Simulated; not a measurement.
CdBr2:
```xyz
3
Lattice="1.9982 1.1537 6.3606 -1.9982 1.1537 6.3606 0.0000 -2.3074 6.3606" Properties=species:S:1:pos:R:3 pbc="T T T"
Cd     0.0000     0.0000     0.0000
Br     0.0000     0.0000    14.2835
Br     0.0000     0.0000     4.7983
```

Relaxed with r²SCAN+D4. Special points in fractions of this cell's reciprocal vectors: Γ (0.000, 0.000, 0.000); T (0.500, 0.500, 0.500); H2 (0.811, 0.189, 0.500); H0 (0.500, -0.189, 0.189); L (0.500, 0.000, 0.000); S0 (0.344, -0.344, 0.000); S2 (0.656, 0.000, 0.344); F (0.500, 0.000, 0.500).

List the band energies nearest the valence-band maximum at these points for r²SCAN+D4 with spin–orbit coupling (plane waves, PAW).

In eV from the valence-band maximum; about four levels below and three above (degenerate sets whole), none deeper than 8.9 eV; points with the same levels are listed once.

```json
[
 {"k": "Γ", "below": "-0.20 -0.20 -0.11 -0.11", "above": "3.35 3.35 5.86 5.86"},
 {"k": "T", "below": "-0.31 -0.31 0.00 0.00", "above": "4.50 4.50 5.91 5.91"},
 {"k": "H2", "below": "-0.65 -0.65 -0.52 -0.52", "above": "4.78 4.78 7.50 7.50"},
 {"k": "L", "below": "-0.90 -0.90 -0.41 -0.41", "above": "4.50 4.50 6.96 6.96"},
 {"k": "S0", "below": "-0.65 -0.65 -0.53 -0.53", "above": "4.81 4.81 7.65 7.65"},
 {"k": "F", "below": "-0.35 -0.35 -0.02 -0.02", "above": "3.89 3.89 6.23 6.23"}
]
```

Space group R-3m. The workflow started from a Materials Project entry (that database holds measured and hypothetical structures alike); the Crystallography Open Database files this formula in space group No. 166, but the cells were not matched. Whether it is the stable phase at ambient conditions was not checked. The r²SCAN+D4 relaxation kept the symmetry of its start; its stability against distortions is not shown here.

Potentials: the later of the program's two PAW sets.
